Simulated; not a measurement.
Input:

Input:
```yaml
crystal:
  lattice:
    - [-2.1001015535, 2.1001015535, 11.3616705611]
    - [2.1001015535, -2.1001015535, 11.3616705611]
    - [2.1001015535, 2.1001015535, -11.3616705611]
  atoms:
    - { symbol: Ba, position: [0.5, 0.5, 0.0] }
    - { symbol: Ba, position: [0.6764920842, 0.6764920842, 0.0] }
    - { symbol: Ba, position: [0.3235079158, 0.3235079158, 0.0] }
    - { symbol: In, position: [0.9081275648, 0.9081275648, 0.0] }
    - { symbol: In, position: [0.0918724352, 0.0918724352, 0.0] }
    - { symbol: O, position: [0.603878198, 0.103878198, 0.5] }
    - { symbol: O, position: [0.396121802, 0.896121802, 0.5] }
    - { symbol: O, position: [0.103878198, 0.603878198, 0.5] }
    - { symbol: O, position: [0.896121802, 0.396121802, 0.5] }
    - { symbol: O, position: [0.0, 0.0, 0.0] }
    - { symbol: F, position: [0.2039278152, 0.2039278152, 0.0] }
    - { symbol: F, position: [0.7960721848, 0.7960721848, 0.0] }
kpoints:
  mp_grid: { grid: [9, 9, 9] }
hamiltonian:
  xc: r2scan
  pseudopotentials: { kind: paw }
scf:
  occupations: { method: gaussian, width: 0.01 }
relax:
  f_tol: 0.01
  max_steps: 60
  cell: { stress_tol: 0.015 }
output: { eigenvalues: true }
```

Output (shortened):

```
basis.fft_grid_basis auto: the FFT boxes are laid along the combinations [[1, 0, 1], [0, 1, 1], [0, 0, 1]] of the cell's own vectors, 4.200, 4.200 and 11.743 Å …
Pseudopotential: Ba, paw, valence charge 10
Pseudopotential: In, paw, valence charge 13
Pseudopotential: O, paw, valence charge 6
Pseudopotential: F, paw, valence charge 7
Functional definition: r2SCAN
Crystal: 12 atoms, lattice volume = 200.439 Å³
Basis set: ecut = 500 eV, 5065 PW (Γ), FFT grids on a1+a3, a2+a3, a3, exchange–correlation on 128×128×360 points (64 copies of the dense FFT grid, shifted against one another)
Bands: 62, of which v1, the nominal top of the filled ones, is band 50 counted from 1 (49 counted from 0)
Symmetry: 16 space group operations
Space group: I4/mmm (ITA 139), of the structure as read, at distance tolerance 5.9e-5 Å
k-points: 75 of 729
SCF 1 converged in 8 iterations: F = -33594.084423 eV  dr2 = 1.05e-8
relax step   1: F+E_penalty+E_count = -33594.08442343 eV  Δ(F+E_penalty+E_count) = +0.000e0 eV  max|allowed force component| = 1.317e-2 eV/Å  Δτ_max = 0.0000 Å  P = +0.000 GPa  Ω = 200.439 Å³  (8 SCF iters, dr2 threshold 1.00e-7 eV, accepted)
Crystal: 12 atoms, lattice volume = 200.474 Å³
Basis set: ecut = 500 eV, 5073 PW (Γ), FFT grids on a1+a3, a2+a3, a3, exchange–correlation on 128×128×360 points (64 copies of the dense FFT grid, shifted against one another)
SCF 2 converged in 6 iterations: F = -33594.084420 eV  dr2 = 8.36e-10
relax step   2: F+E_penalty+E_count = -33594.08441992 eV  Δ(F+E_penalty+E_count) = +3.515e-6 eV  max|allowed force component| = 1.504e-2 eV/Å  Δτ_max = 0.0011 Å  P = -0.022 GPa  Ω = 200.474 Å³  energy of the carried Pulay correction = -1.148e-5 eV  (6 SCF …
Crystal: 12 atoms, lattice volume = 200.591 Å³
SCF 3 converged in 7 iterations: F = -33594.084222 eV  dr2 = 2.04e-9
relax step   3: F+E_penalty+E_count = -33594.08422181 eV  Δ(F+E_penalty+E_count) = +1.981e-4 eV  max|allowed force component| = 2.422e-2 eV/Å  Δτ_max = 0.0058 Å  P = -0.031 GPa  Ω = 200.591 Å³  energy of the carried Pulay correction = -4.985e-5 eV  (7 SCF …
Crystal: 12 atoms, lattice volume = 200.460 Å³
SCF 4 converged in 10 iterations: F = -33594.084449 eV  dr2 = 1.64e-12
relax step   4: F+E_penalty+E_count = -33594.08444883 eV  Δ(F+E_penalty+E_count) = -2.891e-5 eV  max|allowed force component| = 2.988e-4 eV/Å  Δτ_max = 0.0009 Å  P = -0.001 GPa  Ω = 200.460 Å³  energy of the carried Pulay correction = -6.756e-6 eV  (10 SCF iters, accepted)
Crystal: 12 atoms, lattice volume = 200.460 Å³
SCF 5 converged in 5 iterations: F = -33594.084456 eV  dr2 = 5.78e-12
relax step   5: F+E_penalty+E_count = -33594.08445612 eV  Δ(F+E_penalty+E_count) = -7.283e-6 eV  max|allowed force component| = 2.988e-4 eV/Å  Δτ_max = 0.0000 Å  P = -0.001 GPa  Ω = 200.460 Å³  stress off target by 1.41e-3 GPa  SCF on the basis re-selected at …
SCF converged after 5 iterations
Stability not checked: this state was not tested for a lower state beside it, because too few of the mixer's solves of this state at the end of the SCF gave a …
Free energy (F): -33594.084456 eV
Harris-Foulkes:  -33594.084456 eV  (|F-HF|=2.18e-11)
Internal energy: -33594.084456 eV  (E = F + TS)
E sigma→0 (E₀):  -33594.084456 eV
Fermi energy:    9.692542 eV
--- Per-component energies (eV) ---
  E_band       = -155.669657
  E_kinetic    = 2300.290439
  E_local      = -6635.005292  (includes V_loc(G=0)·N_el)
  E_nonlocal   = 1295.191966
  E_hartree    = 2646.369744
  E_xc         = -1402.401782
  E_vxc        = -1422.101791  (∫ρ·V_xc dr)
  E_paw        = -25342.481463  (= ΣΔE_a)
  E_vpaw       = -1074.230117  (= ΣTr[D̂ρ^β])
  E_aug_tail   = 0.007269  (compensation charges beyond the density's cutoff)
  E_vtau       = 87.438336  (kinetic-family band-sum trace: ∫τ·v_τ [+ j·A + Jᵃ·Aᵃ] dr)
  E_ewald      = -6457.975188
  E_core_change = 1.919852  (= ΣΔE_core)
  E_smearing   =  0.000000  (= −TS)
  E_closure    =  0.000000  (closes the sum)
  Σ components = -33594.084456   (vs F -33594.084456, Δ=0.00e0)
--- Forces (eV/Å), atoms counted from 1 ---
  atom   1  Ba     0.00000000     0.00000000     0.00000000
  atom   2  Ba     0.00000000     0.00000000     0.00026213
  atom   3  Ba     0.00000000     0.00000000    -0.00026213
  atom   4  In     0.00000000     0.00000000    -0.00003961
  atom   5  In     0.00000000     0.00000000     0.00003961
  atom   6  O      0.00000000     0.00000000    -0.00029879
  atom   7  O      0.00000000     0.00000000     0.00029879
  atom   8  O      0.00000000     0.00000000    -0.00029879
  atom   9  O      0.00000000     0.00000000     0.00029879
  atom  10  O      0.00000000     0.00000000     0.00000000
  atom  11  F      0.00000000     0.00000000    -0.00016814
  atom  12  F      0.00000000     0.00000000     0.00016814
  max |Σ_I F_I| component: 1.63e-19 eV/Å
--- Stress (GPa, compression-positive) ---
       -0.001409       0.000000       0.000000
        0.000000      -0.001409       0.000000
        0.000000       0.000000       0.001005
  P = ⅓ Tr σ = -0.0006 GPa (-0.006 kbar)
--- Band table (eV; the first three rows and the last of 75) ---
  k-point 0: bands = ["-18.3354", "-18.1011", "-18.0098", "-15.2058", "-15.1590", "-9.6907", "-9.6525", "-9.2469", "-9.2440", "-9.2065", "-4.5390", "-4.5390", "-4.4915", "-4.4915", "-4.4740", "-4.3462", "-4.3452", "-3.8071", "-3.1494", "-3.1492", "-3.0943", …
  k-point 1: bands = ["-18.3249", "-18.0798", "-17.9982", "-15.2135", "-15.1711", "-9.6228", "-9.5954", "-9.2279", "-9.2277", "-9.2236", "-4.5557", "-4.5363", "-4.5247", "-4.5056", "-4.4587", "-4.3709", "-4.3657", "-3.8571", "-3.4408", "-3.4212", "-3.1229", …
  k-point 2: bands = ["-18.2997", "-18.0275", "-17.9720", "-15.2254", "-15.1955", "-9.4497", "-9.4418", "-9.2479", "-9.1760", "-9.1681", "-4.6275", "-4.6039", "-4.5501", "-4.5239", "-4.4516", "-4.4251", "-4.4242", "-3.9538", "-3.9336", "-3.8954", "-3.1500", …
  k-point 74: bands = ["-18.3293", "-18.0939", "-18.0011", "-15.2101", "-15.1654", "-9.6677", "-9.6162", "-9.2352", "-9.2321", "-9.2189", "-4.5431", "-4.5415", "-4.5358", "-4.4885", "-4.4777", "-4.3590", "-4.3543", "-3.7743", "-3.3199", "-3.3009", "-3.1046", …
--- Relaxed structure (4 steps of the walk, 3 accepted, 1 SCFs on fresh bases) ---
  F+E_penalty+E_count = -33594.08445612 eV   max|allowed force component| = 2.988e-4 eV/Å   (the final SCF, on the basis selected at the relaxed cell)
  cell:  # Å, volume = 200.4598 Å³
    - [-2.0998812117197083, 2.0998812117197083, 11.365217826388532]
    - [2.0998812117197083, -2.0998812117197083, 11.365217826388532]
    - [2.0998812117197083, 2.0998812117197083, -11.365217826388532]
  atoms:
    - { symbol: Ba, position: [0.49999999999999994, 0.49999999999999994, 0.0] }
    - { symbol: Ba, position: [0.676495760236785, 0.676495760236785, 0.0] }
    - { symbol: Ba, position: [0.32350423976321485, 0.32350423976321485, 0.0] }
    - { symbol: In, position: [0.90819206625876, 0.90819206625876, 0.0] }
    - { symbol: In, position: [0.09180793374123994, 0.09180793374123994, 0.0] }
    - { symbol: O, position: [0.6038410014640901, 0.10384100146409017, 0.5] }
    - { symbol: O, position: [0.3961589985359099, 0.89615899853591, 0.5] }
    - { symbol: O, position: [0.10384100146409017, 0.6038410014640901, 0.5] }
    - { symbol: O, position: [0.89615899853591, 0.3961589985359099, 0.5] }
    - { symbol: O, position: [0.0, 0.0, 0.0] }
    - { symbol: F, position: [0.20400134138764375, 0.20400134138764375, 0.0] }
    - { symbol: F, position: [0.7959986586123562, 0.7959986586123562, 0.0] }
```

Cost: about 7 core-minutes (a rough figure) on shared cores.

The workflow started from a Materials Project entry (that database holds measured and hypothetical structures alike); the Crystallography Open Database copy checked does not list it. Its standing as an ambient phase is unchecked. The r²SCAN relaxation kept the symmetry of its start; its stability against distortions is not shown here. Spin–orbit coupling is left out wherever it is not named.

Potentials: the later of the program's two PAW sets.

The program is a plane-wave DFT code.
